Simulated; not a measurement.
## AcBi in the rocksalt structure

The computed numbers are results of PBEsol, scalar-relativistic (no spin polarisation) in a plane-wave PAW code at 600 eV, Γ-centred 8×8×8 mesh, 0.05 eV Gaussian smearing. The datasets are the program's generated set soft_2.

```cif
data_structure
_symmetry_space_group_name_H-M 'Fm-3m'
_symmetry_Int_Tables_number 225
_cell_length_a 6.7999
_cell_length_b 6.7999
_cell_length_c 6.7999
_cell_angle_alpha 90.000
_cell_angle_beta 90.000
_cell_angle_gamma 90.000
_cell_volume 314.42
loop_
_atom_site_label
_atom_site_type_symbol
_atom_site_symmetry_multiplicity
_atom_site_Wyckoff_symbol
_atom_site_fract_x
_atom_site_fract_y
_atom_site_fract_z
_atom_site_occupancy
Ac1 Ac 4 b 0.50000 0.00000 0.00000 1
Bi1 Bi 4 a 0.00000 0.00000 0.00000 1
```

The cell came from substitution into a structure type; no database entry of this phase was matched, which doesn't show that none exists.

The cell above was scaled in volume, its shape and atoms being fixed by the lattice's symmetry. Energies are counted from the cell above.

```csv
V (Å³/atom),ΔE (meV/atom),P (GPa)
37.73,10.1,2.1
38.52,2.4,1.0
39.30,0.0,0.0
40.09,2.3,-0.9
40.87,8.8,-1.7
```

(1) What do the points give for the equilibrium volume, the bulk modulus and its pressure derivative (third-order Birch–Murnaghan)?

Answer:

(1) V0 = 39.30 Å³/atom, B0 = 48 GPa, B0′ = 3.9.

B0·V0 = 47.9 GPa × 39.30 Å³ = 11.75 eV/atom sets the scale: near the minimum ΔE ≈ ½ B0 V0 x², with x = V/V0 − 1, and a pressure of 0.5 GPa squeezes the volume by about 1 %. At the ends of the curve: x = −4.0 % predicts 9.4 meV/atom and the run gives 10.1; x = +4.0 % predicts 9.4 meV/atom and the run gives 8.8. Compression costs more and expansion less than the parabola says, since the crystal stiffens as it shrinks; B0′ measures that.

Scalar-relativistic only: spin–orbit splittings of the heavy atoms' levels are missing. The run is a metal.

Run times: 5 of the runs behind this (PBEsol single point; inputs of 2 atoms) took 3 to 8.8 s of wall time each (median 3.1 s), on 4 threads (processor not recorded). The program was a development build.
